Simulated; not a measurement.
InAs:
```
InAs
1.0
    0.00000     2.87513     2.87513
    2.87513     0.00000     2.87513
    2.87513     2.87513     0.00000
In As
1 1
Direct
  0.00000   0.00000   0.00000
  0.50000   0.50000   0.50000
```

Relaxed with PBE. Special points in fractions of this cell's reciprocal vectors: Γ (0.000, 0.000, 0.000); X (0.500, 0.000, 0.500); U (0.625, 0.250, 0.625); K (0.375, 0.375, 0.750); L (0.500, 0.500, 0.500); W (0.500, 0.250, 0.750).

Task: List the band energies nearest the Fermi level at these points for plane-wave PAW PBE.

Result: In eV from the Fermi level; about four levels below and three above (degenerate sets whole), none deeper than 8.9 eV; points with the same levels are listed once.

```
k                    below                above
-  -----------------------  -------------------
Γ  -0.59 -0.14 -0.14 -0.14       7.26 7.26 7.26
X  -4.64 -2.87 -2.17 -2.17       3.94 9.27 9.27
U  -4.99 -4.11 -1.53 -0.06       5.56 6.79 7.99
L                    -6.45       0.25 0.25 2.19
W        -4.68 -3.64 -3.64  2.26 4.14 6.90 6.90
```

Space group Fm-3m (rock salt). The cell is a constructed one: a structure type filled with these elements; the Crystallography Open Database copy checked does not list it. It is not the phase usual at ambient conditions (space group No. 216). Symmetry was held in the PBE relaxation; its stability against distortions is not shown here. Scalar-relativistic: spin–orbit coupling is off unless named, which matters more the heavier the elements.

Potentials: the later of the program's two PAW sets.
